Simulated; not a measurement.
A run. Input:

Input:
```yaml
crystal:
  lattice:
    - [1.5042789695, -5.2318026082, 0.0]
    - [1.5042789695, 5.2318026082, 0.0]
    - [0.0, 0.0, 2.732081048]
  atoms:
    - { symbol: Si, position: [0.0, 0.0, 0.0] }
    - { symbol: Co, position: [0.3639359042, 0.6360640958, 0.5] }
    - { symbol: Co, position: [0.6360640958, 0.3639359042, 0.5] }
    - { symbol: B, position: [0.2064801642, 0.7935198358, 0.0] }
    - { symbol: B, position: [0.7935198358, 0.2064801642, 0.0] }
kpoints:
  mp_grid: { grid: [14, 14, 15] }
basis: { xc_grid: 2 }
hamiltonian:
  xc: pbe
  pseudopotentials: { paw: { folder: ./paw }, kind: paw }
scf:
  occupations: { method: gaussian, width: 0.05 }
relax:
  f_tol: 0.01
  max_steps: 60
  cell: { stress_tol: 0.03 }
output: { eigenvalues: true }
```

Output (shortened):

```
Pseudopotential: Si, paw, valence charge 4
Pseudopotential: Co, paw, valence charge 17
Pseudopotential: B, paw, valence charge 3
Functional definition: PBE
Crystal: 5 atoms, lattice volume = 43.003 Å³
Basis set: ecut = 420 eV, 841 PW (Γ), exchange–correlation on 80×80×40 points (8 copies of the dense FFT grid, shifted against one another)
Bands: 27, of which v1, the nominal top of the filled ones, is band 22 counted from 1 (21 counted from 0)
Symmetry: 8 space group operations
Space group: Cmmm (ITA 65), of the structure as read, at distance tolerance 3.5e-5 Å
k-points: 456 of 2940
SCF iter   1: F=—  HF=-11201.602469 eV  |F-HF|=—  |Δ(HF+E_count)|=         —  Δρ=8.45e-2  dr2=4.60e0  ethr=3.10e-3  ⟨swp⟩=6.0  Hψ=51366  notcnv=0
preconditioner: auto → Kerker (q_TF=auto, 2.739 Å⁻¹)
SCF iter   2: F=—  HF=-11201.177423 eV  |F-HF|=—  |Δ(HF+E_count)|=   4.25e-1  Δρ=4.25e-2  dr2=1.75e0  ethr=3.10e-3  ⟨swp⟩=2.1  Hψ=17869  notcnv=0  defer=356
SCF iter   3: F=—  HF=-11200.797003 eV  |F-HF|=—  |Δ(HF+E_count)|=   3.80e-1  Δρ=1.11e-2  dr2=1.15e-1  ethr=3.10e-3  ⟨swp⟩=2.5  Hψ=20072  notcnv=0  defer=356
SCF iter   4: F=—  HF=-11200.780224 eV  |F-HF|=—  |Δ(HF+E_count)|=   1.68e-2  Δρ=6.91e-3  dr2=1.44e-2  ethr=2.62e-4  ⟨swp⟩=2.2  Hψ=18092  notcnv=0  defer=337
SCF iter   5: F=—  HF=-11200.779317 eV  |F-HF|=—  |Δ(HF+E_count)|=   9.07e-4  Δρ=1.10e-3  dr2=1.53e-3  ethr=3.28e-5  ⟨swp⟩=2.2  Hψ=16256  notcnv=0  defer=337
SCF iter   6: F=—  HF=-11200.779062 eV  |F-HF|=—  |Δ(HF+E_count)|=   2.55e-4  Δρ=3.34e-4  dr2=8.21e-5  ethr=3.48e-6  ⟨swp⟩=2.1  Hψ=16208  notcnv=0  defer=337
SCF iter   7: F=—  HF=-11200.779080 eV  |F-HF|=—  |Δ(HF+E_count)|=   1.79e-5  Δρ=8.74e-5  dr2=3.77e-6  ethr=1.87e-7  ⟨swp⟩=2.2  Hψ=17583  notcnv=0  defer=337
SCF iter   8: F=—  HF=-11200.779079 eV  |F-HF|=—  |Δ(HF+E_count)|=   1.11e-6  Δρ=2.12e-5  dr2=2.32e-7  ethr=8.58e-9  ⟨swp⟩=2.3  Hψ=18957  notcnv=0  defer=337
SCF iter   9: F=-11200.779079 eV  HF=-11200.779079 eV  |F-HF|=5.62e-9  |Δ(HF+E_count)|=   7.59e-8  Δρ=4.51e-6  dr2=7.46e-9  ethr=2.27e-10  ⟨swp⟩=8.7  Hψ=54942  notcnv=0
the search or the solves at the SCF's close seem to have found levels that the self-consistency loop had missed (the run counts 1) …
SCF 1 converged in 9 iterations: F = -11200.779079 eV  dr2 = 7.46e-9
relax step   1: F+E_penalty+E_count = -11200.77907889 eV  Δ(F+E_penalty+E_count) = +0.000e0 eV  max|allowed force component| = 1.733e-2 eV/Å  Δτ_max = 0.0000 Å  P = +0.016 GPa  Ω = 43.003 Å³  (9 SCF iters, dr2 threshold 1.00e-7 eV, accepted)
Crystal: 5 atoms, lattice volume = 43.005 Å³
iter 1 solved again at ethr=2.82e-9 eV; its pass at ethr=3.10e-3 eV (dr2=1.24e-6 eV) is discarded
SCF iter   1: F=—  HF=-11200.779064 eV  |F-HF|=—  |Δ(HF+E_count)|=         —  Δρ=5.53e-5  dr2=1.20e-6  ethr=2.82e-9  ⟨swp⟩=2.0  Hψ=58974  notcnv=0
preconditioner: auto → Kerker (q_TF=auto, 2.739 Å⁻¹)
SCF iter   2: F=—  HF=-11200.779095 eV  |F-HF|=—  |Δ(HF+E_count)|=   3.04e-5  Δρ=3.07e-5  dr2=4.40e-7  ethr=2.73e-9  ⟨swp⟩=1.0  Hψ=12313  notcnv=0
SCF iter   3: F=—  HF=-11200.779095 eV  |F-HF|=—  |Δ(HF+E_count)|=   1.33e-7  Δρ=7.90e-6  dr2=2.67e-8  ethr=1.00e-9  ⟨swp⟩=2.2  Hψ=16530  notcnv=0
iter 4 did not close the SCF: its close was put off for the readings that it lacked (scf_convergence_deferred on its scf_iter line)
SCF iter   4: F=-11200.779095 eV  HF=-11200.779095 eV  |F-HF|=1.74e-9  |Δ(HF+E_count)|=   7.49e-9  Δρ=2.46e-6  dr2=2.67e-9  ethr=6.07e-11  ⟨swp⟩=2.2  Hψ=18052  notcnv=0
iter 5 did not close the SCF: its close was put off for the readings that it lacked (scf_convergence_deferred on its scf_iter line)
SCF iter   5: F=-11200.779095 eV  HF=-11200.779095 eV  |F-HF|=1.00e-10  |Δ(HF+E_count)|=  4.97e-10  Δρ=5.50e-7  dr2=1.37e-10  ethr=6.06e-12  ⟨swp⟩=2.4  Hψ=17239  notcnv=0
SCF iter   6: F=-11200.779095 eV  HF=-11200.779095 eV  |F-HF|=1.09e-11  |Δ(HF+E_count)|=  2.73e-11  Δρ=1.44e-7  dr2=1.26e-11  ethr=1.00e-12  ⟨swp⟩=2.0  Hψ=33686  notcnv=0
SCF 2 converged in 6 iterations: F = -11200.779095 eV  dr2 = 1.26e-11
relax step   2: F+E_penalty+E_count = -11200.77909457 eV  Δ(F+E_penalty+E_count) = -1.568e-5 eV  max|allowed force component| = 1.273e-2 eV/Å  Δτ_max = 0.0003 Å  P = +0.010 GPa  Ω = 43.005 Å³  energy of the carried Pulay correction = -1.726e-6 eV  (6 SCF …
Crystal: 5 atoms, lattice volume = 43.008 Å³
iter 1 solved again at ethr=2.65e-8 eV; its pass at ethr=3.10e-3 eV (dr2=1.17e-5 eV) is discarded
SCF iter   1: F=—  HF=-11200.779084 eV  |F-HF|=—  |Δ(HF+E_count)|=         —  Δρ=1.64e-4  dr2=1.12e-5  ethr=2.65e-8  ⟨swp⟩=2.0  Hψ=59047  notcnv=0
preconditioner: auto → Kerker (q_TF=auto, 2.739 Å⁻¹)
SCF iter   2: F=—  HF=-11200.779113 eV  |F-HF|=—  |Δ(HF+E_count)|=   2.92e-5  Δρ=9.07e-5  dr2=4.16e-6  ethr=2.54e-8  ⟨swp⟩=1.0  Hψ=12312  notcnv=0
SCF iter   3: F=—  HF=-11200.779112 eV  |F-HF|=—  |Δ(HF+E_count)|=   1.17e-6  Δρ=1.98e-5  dr2=2.03e-7  ethr=9.46e-9  ⟨swp⟩=2.3  Hψ=16490  notcnv=0
SCF iter   4: F=—  HF=-11200.779112 eV  |F-HF|=—  |Δ(HF+E_count)|=   5.69e-8  Δρ=7.43e-6  dr2=2.74e-8  ethr=4.62e-10  ⟨swp⟩=2.1  Hψ=17346  notcnv=0
iter 5 did not close the SCF: its close was put off for the readings that it lacked (scf_convergence_deferred on its scf_iter line)
SCF iter   5: F=-11200.779112 eV  HF=-11200.779112 eV  |F-HF|=8.19e-10  |Δ(HF+E_count)|=   5.05e-9  Δρ=1.72e-6  dr2=1.17e-9  ethr=6.22e-11  ⟨swp⟩=2.3  Hψ=16825  notcnv=0
SCF iter   6: F=-11200.779112 eV  HF=-11200.779112 eV  |F-HF|=9.82e-11  |Δ(HF+E_count)|=  2.98e-10  Δρ=4.57e-7  dr2=1.24e-10  ethr=2.65e-12  ⟨swp⟩=2.2  Hψ=39825  notcnv=0
SCF 3 converged in 6 iterations: F = -11200.779112 eV  dr2 = 1.24e-10
relax step   3: F+E_penalty+E_count = -11200.77911203 eV  Δ(F+E_penalty+E_count) = -1.746e-5 eV  max|allowed force component| = 5.057e-5 eV/Å  Δτ_max = 0.0008 Å  P = +0.004 GPa  Ω = 43.008 Å³  energy of the carried Pulay correction = -4.742e-6 eV  (6 SCF …
Crystal: 5 atoms, lattice volume = 43.008 Å³
iter 1 solved again at ethr=2.48e-7 eV; its pass at ethr=3.10e-3 eV (dr2=1.09e-4 eV) is discarded
SCF iter   1: F=—  HF=-11200.779088 eV  |F-HF|=—  |Δ(HF+E_count)|=         —  Δρ=1.24e-5  dr2=2.06e-9  ethr=2.48e-7  ⟨swp⟩=3.0  Hψ=82316  notcnv=0
preconditioner: auto → Kerker (q_TF=auto, 2.739 Å⁻¹)
SCF iter   2: F=—  HF=-11200.779118 eV  |F-HF|=—  |Δ(HF+E_count)|=   3.04e-5  Δρ=6.29e-6  dr2=6.08e-10  ethr=4.69e-12  ⟨swp⟩=3.1  Hψ=30879  notcnv=0
SCF iter   3: F=—  HF=-11200.779118 eV  |F-HF|=—  |Δ(HF+E_count)|=   2.30e-8  Δρ=1.96e-6  dr2=8.93e-11  ethr=1.38e-12  ⟨swp⟩=1.0  Hψ=12312  notcnv=0
iter 4 did not close the SCF: its close was put off for the readings that it lacked (scf_convergence_deferred on its scf_iter line)
SCF iter   4: F=-11200.779118 eV  HF=-11200.779118 eV  |F-HF|=2.55e-11  |Δ(HF+E_count)|=   2.40e-9  Δρ=2.37e-7  dr2=7.88e-12  ethr=1.00e-12  ⟨swp⟩=1.0  Hψ=12312  notcnv=0
iter 5 did not close the SCF: its close was put off for the readings that it lacked (scf_convergence_deferred on its scf_iter line)
SCF iter   5: F=-11200.779118 eV  HF=-11200.779118 eV  |F-HF|=5.46e-12  |Δ(HF+E_count)|=  2.73e-11  Δρ=4.93e-8  dr2=1.62e-12  ethr=1.00e-12  ⟨swp⟩=1.0  Hψ=12312  notcnv=0
iter 6 did not close the SCF: its close was put off for the readings that it lacked (scf_convergence_deferred on its scf_iter line)
SCF iter   6: F=-11200.779118 eV  HF=-11200.779118 eV  |F-HF|=3.64e-12  |Δ(HF+E_count)|=  1.82e-12  Δρ=2.92e-8  dr2=3.83e-13  ethr=1.00e-12  ⟨swp⟩=1.0  Hψ=12312  notcnv=0
iter 7 did not close the SCF: its close was put off for the readings that it lacked (scf_convergence_deferred on its scf_iter line)
SCF iter   7: F=-11200.779118 eV  HF=-11200.779118 eV  |F-HF|=1.82e-12  |Δ(HF+E_count)|=  1.82e-12  Δρ=1.64e-8  dr2=1.30e-13  ethr=1.00e-12  ⟨swp⟩=1.0  Hψ=12312  notcnv=0
SCF iter   8: F=-11200.779118 eV  HF=-11200.779118 eV  |F-HF|=0.00e0  |Δ(HF+E_count)|=  1.82e-12  Δρ=6.84e-9  dr2=2.27e-14  ethr=1.00e-12  ⟨swp⟩=2.7  Hψ=37635  notcnv=0
SCF 4 converged in 8 iterations: F = -11200.779118 eV  dr2 = 2.27e-14
relax step   4: F+E_penalty+E_count = -11200.77911824 eV  Δ(F+E_penalty+E_count) = -6.210e-6 eV  max|allowed force component| = 5.683e-5 eV/Å  Δτ_max = 0.0000 Å  P = +0.004 GPa  Ω = 43.008 Å³  stress off target by 8.87e-3 GPa  SCF on the basis re-selected at …
basis re-selected at this cell: Δ(F+E_penalty+E_count) = -6.210e-6 eV, ΔP =  0.000 GPa vs the last step
the relaxation is at rest under the 8 symmetry operations that the run kept from its start: a minimum is not shown …
SCF converged after 8 iterations
Stability not checked: this state was not tested for a lower state beside it, because too few of the mixer's solves of this state at the end of the SCF gave a …
Free energy (F): -11200.779118 eV
Harris-Foulkes:  -11200.779118 eV  (|F-HF|=0.00e0)
Internal energy: -11200.775919 eV  (E = F + TS)
E sigma→0 (E₀):  -11200.777519 eV
Entropy (-TS):   -0.003199 eV (-0.640 meV/atom)
Fermi energy:    17.312817 eV
--- Per-component energies (eV) ---
  E_band       = -446.319473
  E_kinetic    = 738.838467
  E_local      = -6600.863037  (includes V_loc(G=0)·N_el)
  E_nonlocal   = 917.261865
  E_hartree    = 3003.190706
  E_xc         = -310.547469
  E_vxc        = -368.114401  (∫ρ·V_xc dr)
  E_paw        = -3823.709551  (= ΣΔE_a)
  E_vpaw       = -1139.823817  (= ΣTr[D̂ρ^β])
  E_aug_tail   = 0.000037  (compensation charges beyond the density's cutoff)
  E_ewald      = -5124.946937
  E_smearing   = -0.003199  (= −TS)
  E_closure    = 0.000000  (closes the sum)
  Σ components = -11200.779118   (vs F -11200.779118, Δ=0.00e0)
  [band-id]    e_kinetic+e_local+e_nonlocal+2·e_hartree+e_vxc+e_vpaw+e_augmentation_tail = -446.319473   (vs E_band -446.319473, Δ=-6.10e-7)
--- Forces (eV/Å), atoms counted from 1 ---
  atom   1  Si     0.00000000     0.00000000     0.00000000
  atom   2  Co     0.00000000    -0.00003876     0.00000000
  atom   3  Co     0.00000000     0.00003876     0.00000000
  atom   4  B      0.00000000     0.00005683     0.00000000
  atom   5  B      0.00000000    -0.00005683     0.00000000
  max |Σ_I F_I| component: 6.94e-18 eV/Å
--- Stress (GPa, compression-positive) ---
        0.008865       0.000000       0.000000
        0.000000       0.001241       0.000000
        0.000000       0.000000       0.001335
  P = ⅓ Tr σ = 0.0038 GPa (0.038 kbar)
--- Band table (eV; the first three rows and the last of 456) ---
  k-point 0: bands = ["-77.7872", "-77.7819", "-41.1664", "-41.1597", "-41.0944", "-41.0922", "-41.0848", "-41.0341", "2.3076", "6.8341", "7.2986", "12.5593", "13.5861", "13.6839", "13.7037", "14.0794", "15.1012", "15.8208", "15.9217", "16.0919", "16.6913", …
  k-point 1: bands = ["-77.7869", "-77.7816", "-41.1696", "-41.1628", "-41.0940", "-41.0918", "-41.0845", "-41.0338", "2.3883", "6.8806", "7.3792", "12.5511", "13.4928", "13.6431", "13.7270", "14.1028", "15.1016", "15.7013", "15.8310", "16.0120", "16.6887", …
  k-point 2: bands = ["-77.7862", "-77.7809", "-41.1785", "-41.1715", "-41.0931", "-41.0908", "-41.0837", "-41.0330", "2.6283", "7.0174", "7.6179", "12.5217", "13.0139", "13.7593", "13.7814", "14.0942", "15.0694", "15.4914", "15.6447", "15.8004", "16.6769", …
  k-point 455: bands = ["-77.7800", "-77.7778", "-41.2359", "-41.2320", "-41.0890", "-41.0761", "-41.0631", "-41.0487", "5.8352", "7.2764", "9.0278", "9.9696", "12.0068", "12.5560", "13.3459", "13.6968", "14.4277", "14.9587", "15.1839", "16.3498", "16.9283", …
--- Relaxed structure (3 steps of the walk, 3 accepted, 1 SCFs on fresh bases) ---
  F+E_penalty+E_count = -11200.77911824 eV   max|allowed force component| = 5.683e-5 eV/Å   (the final SCF, on the basis selected at the relaxed cell)
  cell:  # Å, volume = 43.0075 Å³
    - [1.5031993401901076, -5.231715967206932, 0.0]
    - [1.5031993401901076, 5.231715967206932, 0.0]
    - [0.0, 0.0, 2.73434791882061]
  atoms:
    - { symbol: Si, position: [0.0, 0.0, 0.0] }
    - { symbol: Co, position: [0.36389332174267863, 0.6361066782573213, 0.5] }
    - { symbol: Co, position: [0.6361066782573213, 0.36389332174267863, 0.5] }
    - { symbol: B, position: [0.20637424903280316, 0.7936257509671967, 0.0] }
    - { symbol: B, position: [0.7936257509671967, 0.20637424903280316, 0.0] }
```

Cost: about 4 core-minutes (a rough figure) on shared cores.

The start of the workflow was typed in or built on a structure type; neither database checked (COD, Materials Project) lists it. Its standing as an ambient phase is unchecked. The PBE relaxation kept the symmetry of its start; its stability against distortions is not shown here. The run is not spin-polarised.

Potentials: the earlier of the program's two PAW sets.

The program is a plane-wave DFT code.
